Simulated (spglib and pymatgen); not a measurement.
# CaAlSiH: one structure

Space group P3m1 (No. 156); a = 4.1433 Å, b = 4.1433 Å, c = 4.6982 Å, α = 90.00°, β = 90.00°, γ = 120.00°

| atom | site | symmetry | x | y | z |
|---|---|---|---|---|---|
| Ca | 1a | 3m. | 0.0000 | 0.0000 | 0.9999 |
| Al | 1c | 3m. | 0.6667 | 0.3333 | 0.4571 |
| Si | 1b | 3m. | 0.3333 | 0.6667 | 0.5659 |
| H | 1c | 3m. | 0.6667 | 0.3333 | 0.0838 |

**Question.** Which lines does a powder of this crystal give with Co Kα radiation (λ = 1.79026 Å)?

**Answer.** Simulated powder pattern, Co Kα, λ = 1.79026 Å (kinematic, ideal powder, no thermal factors, no anomalous dispersion; the 30 strongest lines at most, above 1 %, up to 2θ = 90°):

| 2θ (°) | I/Imax (%) | hkl |
|---|---|---|
| 21.97 | 1.3 | (0001) |
| 28.89 | 3.4 | (1 0 -1 0) |
| 36.59 | 100 | (1 0 -1 1)+(0 1 -1 1) |
| 44.80 | 14 | (0002) |
| 51.20 | 37 | (1 1 -2 0) |
| 54.19 | 8.3 | (0 1 -1 2)+(1 0 -1 2) |
| 64.56 | 18 | (0 2 -2 1)+(2 0 -2 1) |
| 70.35 | 21 | (1 1 -2 2) |
| 77.17 | 11 | (1 0 -1 3)+(0 1 -1 3) |
| 77.78 | 2.8 | (2 0 -2 2)+(0 2 -2 2) |
| 86.78 | 16 | (2 1 -3 1)+(1 2 -3 1) |

Coordinates from mp-568177 of the Materials Project (computed, not measured). Analysis: spglib and pymatgen, 0.01 Å.
